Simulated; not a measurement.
GaN:
Space group Fm-3m (No. 225); a = b = c = 4.2199 Å, α = β = γ = 90.00°

| atom | site | symmetry | x | y | z |
|---|---|---|---|---|---|
| Ga | 4a | m-3m | 0.0000 | 0.0000 | 0.0000 |
| N | 4b | m-3m | 0.5000 | 0.5000 | 0.5000 |
(The calculation used a cell of 2 atoms; values per cell refer to that cell.)

Relaxed with PBEsol.

Question: Decompose the optical modes at the zone centre into irreducible representations, and say which are infrared and Raman allowed.

Answer: Point group m-3m: Γ_opt = T1u. Infrared: T1u. Raman: none.

Question: Assign frequencies (DFPT, the unnamed program at the PBEsol level (PAW); without the LO–TO term).

Answer: T1u 248 cm⁻¹.

This is a known high-pressure phase of the composition, computed here at zero pressure and temperature. The PBEsol relaxation kept the symmetry of its start; whether a distortion lowers the energy is not shown.

Potentials: the earlier of the program's two PAW sets. The files were generated under PBE; for other functionals the program regenerates the frozen cores, and for LDA and PBEsol the local potential too.
